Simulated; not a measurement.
## ZnS2 and its competing phases

All numbers below come from DFT PBE, scalar-relativistic, plane waves, PAW. Settings: cutoff 420 eV, Γ-centred meshes spaced at most about 0.3 Å⁻¹, and about 0.25 Å⁻¹ or finer for metals (2π included), Gaussian smearing. No spin polarisation.

The zero of energy is the elements' standard structures at the same level; no fitted shifts are applied.

Temperature and zero-point effects are left out. The reference form of S is held partly by dispersion forces, which this level lacks.

The competitors are the elements and 1 reference phase of this chemical system (from databases or known types: ZnS), relaxed at the same level; other known phases may be missing.

The candidate was reached from: Ga2Cu type (P4/mmm).

```cif
data_structure
_symmetry_space_group_name_H-M 'P4/mmm'
_symmetry_Int_Tables_number 123
_cell_length_a 3.4101
_cell_length_b 3.4101
_cell_length_c 4.7826
_cell_angle_alpha 90.000
_cell_angle_beta 90.000
_cell_angle_gamma 90.000
_cell_volume 55.61
loop_
_atom_site_label
_atom_site_type_symbol
_atom_site_symmetry_multiplicity
_atom_site_Wyckoff_symbol
_atom_site_fract_x
_atom_site_fract_y
_atom_site_fract_z
_atom_site_occupancy
Zn1 Zn 1 a 0.00000 0.00000 0.00000 1
S1 S 2 h 0.50000 0.50000 0.28035 1
```

**Question.** Where does it stand against these competitors?

**Answer.** Not stable. Its formation energy is 0.108 eV/atom. The lowest competing mixture at this composition is this:

```
phase      space group   source  share of atoms  ΔE_f (eV/atom)
    S                -  element          0.3333         -0.0011
  ZnS  F-43m (No. 216)      COD          0.6667          -0.822
```

The lowest database cell of S (-0.0011) lies slightly below the reference, hence the non-zero entry.

The mixture lies at -0.548 eV/atom, and the candidate lies 0.66 eV/atom above it. The candidate matches no cell in the subsets of the Crystallography Open Database and the Materials Project at hand. A phase this far over the hull is unlikely to be made. Shaken at random and relaxed again it fell by 0.39 eV/atom, so it probably isn't a firm minimum. It holds S–S pairs (shortest 2.10 Å).
